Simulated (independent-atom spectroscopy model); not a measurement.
Calculated for a thin film: kinematic factor at the mean atomic weight, Rutherford cross section in the laboratory frame with L'Ecuyer screening, area = atoms × cross section. Energy loss, isotope splitting and nuclear resonances are left out, resolution is ideal, and atoms about as light as the ion give no peak. Conditions: 1.5 MeV ⁴He ions, scattering angle 170°.

Q: Which composition gives this spectrum?

```tsv
energy (keV)	relative intensity
110	0.11
849	7.5
1350	100.0
```

In this model the signal per atom, relative to the largest, is 0.00107 for the peak at 110, 0.0497 for the peak at 849, 1.00 for the peak at 1350.

A. Li₂Sm₂Si₃
B. Li₂Sm₂Si
C. Li₂Sm₂Si₅
D. Li₂Sm₃Si₄

A: A. Assignments: 110 Li, 849 Si, 1350 Sm. Intensity over signal per atom gives Li 0.11/0.00107 ≈ 100, Si 7.5/0.0497 ≈ 150, Sm 100.0/1.00 ≈ 100, in the ratio 2 : 3 : 2.
